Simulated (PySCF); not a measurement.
# Data sheet of CaO (SMILES [O]=[Ca])

```tsv
quantity	value	level	conditions
dipole moment	8.72 D	B3LYP/def2-TZVPD, PySCF	[1]
dipole moment	11.22 D	HF/def2-TZVPD, PySCF	[1]
dipole moment	7.92 D	PBE/def2-TZVPD, PySCF	[1]
highest occupied level	-4.72 eV	B3LYP/def2-TZVPD, PySCF	[1]
highest occupied level	-7.73 eV	HF/def2-TZVPD, PySCF	[1]
highest occupied level	-3.83 eV	PBE/def2-TZVPD, PySCF	[1]
mean static polarisability	50.6 bohr³	B3LYP/def2-TZVPD, PySCF	[1]
mean static polarisability	31.8 bohr³	HF/def2-TZVPD, PySCF	[1]
mean static polarisability	56.1 bohr³	PBE/def2-TZVPD, PySCF	[1]
orbital gap	2.51 eV	B3LYP/def2-TZVPD, PySCF	[1]
orbital gap	7.14 eV	HF/def2-TZVPD, PySCF	[1]
orbital gap	1.38 eV	PBE/def2-TZVPD, PySCF	[1]
```

[1] gas phase, geometry PBE0-D3(BJ)/def2-TZVPD.

Levels differ between rows, so values are not all on one footing.
